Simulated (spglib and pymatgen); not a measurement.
Film: PRu, Pnma (No. 62), a = 5.5334 Å, b = 3.1849 Å, c = 6.1313 Å, α = β = γ = 90.00°.

Substrate: AlN, P6₃mc (No. 186), a = b = 3.1286 Å, c = 5.0170 Å, α = β = 90.00°, γ = 120.00°; face (100).

Question: How well do low-index faces of PRu match AlN (100)? Give a small common cell within about 3 % in length and 1 % in angle.

Answer: Several could match; the one computed here: lattice matching after Zur and McGill, cells up to 250 Å², about 3 % in length and 1 % in angle, strain as put on the film; geometry alone, chemistry at the interface ignored.

```tsv
film face	film meshes	substrate meshes	area (Å²)	side 1 (Å)	side 2 (Å)	angle (°)	strain 1 (%)	strain 2 (%)
(100)	4	5	78.5	3.13	25.08	90.0	-1.8	+2.3
(010)	none	–	–	–	–	–	–	–
(001)	8	9	141.3	3.13	45.15	90.0	-1.8	+2.0
(110)	4	10	157.0	6.26	25.08	90.0	+2.1	-1.8
```

AlN: Structure: Materials Project mp-661, relaxed with DFT.

The structure is the DFT-relaxed one (GGA, GGA+U or r2SCAN) of Materials Project entry mp-12636. Worked out with spglib and pymatgen to 0.01 Å.
